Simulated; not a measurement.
The start is a generated cell, ScF3 built in the AFLOW prototype AB3_tP4_123_a_ce (L6_0, as in Ti3Cu). The cell and all atomic positions are relaxed at zero pressure with PBEsol (plane waves to 420 eV, PAW, scalar-relativistic). The first steps use a coarse 6×6×6 k-mesh.

The start:
```yaml
crystal:
  lattice:
    - [4.23642, 0.00000, 0.00000]
    - [0.00000, 4.23642, 0.00000]
    - [0.00000, 0.00000, 3.66178]
  atoms:
    - { symbol: F, position: [0.50000, 0.50000, 0.00000] }
    - { symbol: F, position: [0.00000, 0.50000, 0.50000] }
    - { symbol: F, position: [0.50000, 0.00000, 0.50000] }
    - { symbol: Sc, position: [0.00000, 0.00000, 0.00000] }
```

**Question.** How large is the pressure on the unrelaxed cell, and of which sign?

**Answer.** -25.6 GPa (negative: the cell is under tension).

**Question.** What symmetry does the relaxed structure have?

**Answer.** The space group goes from P4/mmm (No. 123) to Pm-3m (No. 221); the end is Cu3Au type, with 4 atoms in the primitive cell.

**Question.** How much energy is released per atom?

**Answer.** 1.11 eV/atom.

**Question.** How does the volume per atom move from start to end?

**Answer.** -44.4 %, from 16.43 to 9.13 Å³/atom.

**Question.** How do the shortest distances between atoms change?

**Answer.** The closest pairs of elements (up to four, under 3.6 Å), start → end: F–F 2.80 → 2.35 Å; F–Sc 2.80 → 2.35 Å; Sc–Sc 3.66 → 3.32 Å.

**Question.** What band gap does the relaxed structure have at this level?

**Answer.** 2.05 eV, indirect (valence top at R, conduction bottom at Γ) (no spin-orbit coupling).

**Question.** Write out the relaxed structure.

**Answer.** 
Space group Pm-3m (No. 221); a = b = c = 3.3177 Å, α = β = γ = 90.00°

```tsv
atom	site	symmetry	x	y	z
F	3c	4/mm.m	0.0000	0.5000	0.5000
Sc	1a	m-3m	0.0000	0.0000	0.0000
```

Final values are on a 10×10×10 k-mesh of the relaxed cell. No spin polarisation in the result.

The run could not lower the symmetry of its start; a shaken copy of this end point relaxes with PBEsol to Pmn2₁ (No. 31), 0.632 eV/atom lower.
